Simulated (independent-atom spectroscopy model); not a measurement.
## Cu₃Ge: photoelectron survey

Material: Cu₃Ge, density 8.857 g/cm³ (from a DFT-relaxed cell). Simulated survey. Each area is atoms × Dirac-Hartree-Slater cross section × dipole angular factor (unpolarised light) × TPP-2M mean free path, with flat transmission and tabulated elemental binding energies, so there are no chemical shifts. The TPP-2M gap parameter is set to 0, which shortens the paths if the solid is an insulator. Listed are full shells bound by more than 14 eV, with kinetic energy above 150 eV and area above 1 % of the strongest (a doublet is listed only if both partners pass the cuts on binding and kinetic energy, and then whole if its stronger partner passes 1 %); Auger lines and the 2s levels of N, O and F are left out, and shallow levels are bands in real solids.

Input settings:

```yaml
task: "xps"
elements: ["Cu", "Ge"]
counts: [3, 1]
density: 8.857   # g/cm^3
photon_energy: 1253.6   # eV
source_analyser_angle: 54.7   # deg
valence_electrons: 37
tpp_gap_parameter: 0.0   # eV
```

Conditions: photon energy 1253.6 eV, 54.7° between source and analyser.

| binding energy (eV) | assignment | relative intensity |
| --- | --- | --- |
| 29.2 | Ge 3d5/2 | 4.9 |
| 29.8 | Ge 3d3/2 | 3.3 |
| 75.1 | Cu 3p3/2 | 23.4 |
| 77.3 | Cu 3p1/2 | 12.1 |
| 120.8 | Ge 3p3/2 | 10.8 |
| 122.5 | Cu 3s | 12.2 |
| 124.9 | Ge 3p1/2 | 5.6 |
| 180.1 | Ge 3s | 5.0 |
| 932.7 | Cu 2p3/2 | 100.0 |
| 952.3 | Cu 2p1/2 | 49.4 |
| 1096.7 | Cu 2s | 19.6 |

Q: How do the shares of the listed intensity compare with the atomic fractions?

A: Cu: 88.0 % of the intensity, 75.0 % of the atoms; Ge: 12.0 % of the intensity, 25.0 % of the atoms. Subshell cross sections and mean free paths differ from peak to peak.
